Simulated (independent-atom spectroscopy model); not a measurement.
# X-ray reflectivity of HfN / V / W / TiSi₂ / Al₂O₃

Model calculation of the specular X-ray reflectivity by Parratt recursion with Névot-Croce roughness and Henke factors; no beam divergence or background; θ is the grazing angle of incidence, not 2θ. Photon energy 6930.3 eV; layers from the top.

```
layer  density (g/cm³)  thickness (nm)  roughness of its top (nm)
  HfN            12.18             3.3                       0.35
    V             5.58            27.1                       0.68
    W            18.85            15.5                       0.33
TiSi₂             3.89            1.71                       0.57
Al₂O₃             3.95       substrate                       0.57
```

(θ (°), log₁₀ R): (0.070, -0.01), (0.090, -0.02), (0.110, -0.02), (0.130, -0.02), (0.150, -0.03), (0.170, -0.03), (0.190, -0.04), (0.210, -0.04), (0.230, -0.05), (0.250, -0.06), (0.270, -0.07), (0.290, -0.08), (0.310, -0.09), (0.330, -0.11), (0.350, -0.14), (0.370, -0.20), (0.390, -0.33), (0.410, -0.40), (0.430, -0.34), (0.450, -0.46), (0.470, -0.96), (0.490, -0.89), (0.510, -0.46), (0.530, -0.40), (0.550, -0.55), (0.570, -1.15), (0.590, -1.65), (0.610, -0.69), (0.630, -0.52), (0.650, -0.61), (0.670, -0.97), (0.690, -1.88), (0.710, -1.85), (0.730, -1.53), (0.750, -1.20), (0.770, -0.98), (0.790, -0.97), (0.810, -1.21), (0.830, -1.91), (0.850, -2.58), (0.870, -1.71), (0.890, -1.53), (0.910, -1.59), (0.930, -1.62), (0.950, -1.57), (0.970, -1.62), (0.990, -1.92), (1.010, -3.00), (1.030, -2.51), (1.050, -1.83), (1.070, -1.64), (1.090, -1.71), (1.110, -1.99), (1.130, -2.52), (1.150, -2.91), (1.170, -2.76), (1.190, -2.81), (1.210, -2.82), (1.230, -2.46), (1.250, -2.18)

The reflectivity stays below one half from 0.39° on. Away from its ends the grid shows 9 minima deeper than 0.02 in log₁₀ R, and log₁₀ R is -2.2 at 1.25°.
